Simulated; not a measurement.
ZnS (rock salt, Fm-3m) is relaxed with PBE+D3(BJ) (plane waves, PAW). What lattice parameters of the conventional cell result?

a = 5.033 Å.

Is it a metal or does it have a gap at this level?

No gap at this level.

This is a known high-pressure phase of the composition, computed here at zero pressure and temperature. The cell was relaxed with PBE+D3(BJ) under the symmetry of its start; whether a distortion lowers the energy is not shown.

Potentials: the earlier of the program's two PAW sets.
